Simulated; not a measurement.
Computed properties of VGe2

VGe₂:
```xyz
9
Lattice="4.7491 0.0000 0.0000 -2.3746 4.1129 0.0000 0.0000 0.0000 6.5480" Properties=species:S:1:pos:R:3 pbc="T T T"
V      2.3746     0.0000     0.0000
V      1.1873     2.0564     2.1827
V     -1.1873     2.0564     4.3653
Ge     2.3746     2.7445     0.0000
Ge    -1.1895     3.4287     2.1827
Ge     1.1850     0.6842     4.3653
Ge     0.0000     1.3684     0.0000
Ge     3.5641     0.6842     2.1827
Ge     1.1895     3.4287     4.3653
```

Space group P6_222 (No. 180); conventional cell a = b = 4.7491 Å, c = 6.5480 Å, α = β = 90.00°, γ = 120.00°.

Method: the unnamed program at the PBEsol level (PAW). Structure relaxed to zero pressure with the same functional. Other levels are named where they apply.

Cell and energy:

```
Property                                                      Result
-----------------------------------------------------  -------------
Volume per atom                                             14.21 Å³
Density                                                   7.64 g/cm³
Formation energy from the elements (no fitted shifts)  -0.26 eV/atom
```

Electronic structure:

```
Quantity                                                                     Value
------------------------------------  --------------------------------------------
Electronic character                                             metallic (no gap)
Density of states at the Fermi level  0.86 states/eV per atom (mean over ±0.08 eV)
Gap with spin–orbit coupling                                       none (metallic)
```

Magnetism:

```
Item                                              Result
--------------  ----------------------------------------
Magnetic order  non-magnetic (starting moments vanished)
```

Mechanics:

```
Quantity                                                                                       Result
--------------------------------------------  -------------------------------------------------------
Bulk modulus (Birch–Murnaghan fit)                                                          1480 kbar
Pressure derivative B′                                                                            4.7
Elastic constants (relaxed ions, GPa)         C11 = 287, C12 = 63.3, C13 = 72.9, C33 = 366, C44 = 108
Mechanical stability                                           stable (all eigenvalues of C positive)
Hill bulk and shear moduli                                                            150 and 114 GPa
Young's modulus                                                                               273 GPa
Poisson's ratio                                                                                  0.20
Debye temperature from the elastic constants                                                    524 K
```

Phonons:

```
Quantity                                       Result
-----------------------------  ----------------------
Highest zone-centre frequency                286 cm⁻¹
Zone-centre stability          no imaginary mode at Γ
```

The first step of the workflow began from a Materials Project structure, measured or hypothetical; the Crystallography Open Database copy checked does not list it. Its standing as an ambient phase is unchecked. The PBEsol relaxation kept the symmetry of its start. The workflow began spin-polarised and lost its moments. As this level gives no gap, shear constants depend on the k-mesh and smearing (Fermi–Dirac, 0.1 eV here). As this level gives no gap, phonon frequencies hold no LO–TO term and depend on the k-mesh and smearing (Fermi–Dirac, 0.1 eV here). The references are the lowest solids computed at this level, not always the standard phases. Spin–orbit coupling is left out wherever it is not named.

Potentials: the later of the program's two PAW sets.
